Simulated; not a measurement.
Pt:
```xyz
2
Lattice="4.2193 0.0000 0.0000 -2.1096 3.6540 0.0000 0.0000 0.0000 26.0000" Properties=species:S:1:pos:R:3 pbc="T T F"
Pt     0.0000     2.4360    13.0000
Pt     2.1096     1.2180    13.0000
```
The run is spin-polarised; directions of the spins, atom by atom: ↑ ↑.
The layer is periodic in x and y and isolated along z.

Relaxed with PBE. Special points in fractions of this cell's reciprocal vectors: Γ (0.000, 0.000, 0.000); M (0.500, 0.000, 0.000); K (0.333, 0.333, 0.000).

Question: List the band energies nearest the Fermi level at these points for PBE in a plane-wave PAW code.

Answer: In eV from the Fermi level; about four levels below and three above (degenerate sets whole), none deeper than 8.9 eV; … stands for higher levels left out; points with the same levels are listed once.

```csv
k,below,above
Γ ↑,-2.15 -0.64 -0.64 -0.30,2.38 6.02 …
M ↑,-1.09 -0.30 -0.15 -0.02,1.69 5.32 …
K ↑,-2.22 -2.22 -1.13 -1.13,0.05 0.56 0.56
Γ ↓,-1.97 -0.14 -0.14 -0.08,2.44 6.01 …
M ↓,-1.18 -1.00 -0.90 -0.16,0.29 0.36 1.97
K ↓,-1.78 -1.78 -0.92 -0.92,0.57 0.77 0.77
```

Space group P6/mmm (flat honeycomb-type). The layer was typed in or built on a layer type; whether it exists free-standing was not checked. It is flat by the symmetry kept. Symmetry was held in the PBE relaxation; whether a distortion lowers the energy is not shown. Spin order of the final state: ferromagnetic. Three antiferromagnetic starts lost their moments and ended higher in energy; other states were not ruled out. Spin–orbit coupling is left out wherever it is not named.

Potentials: the later of the program's two PAW sets.
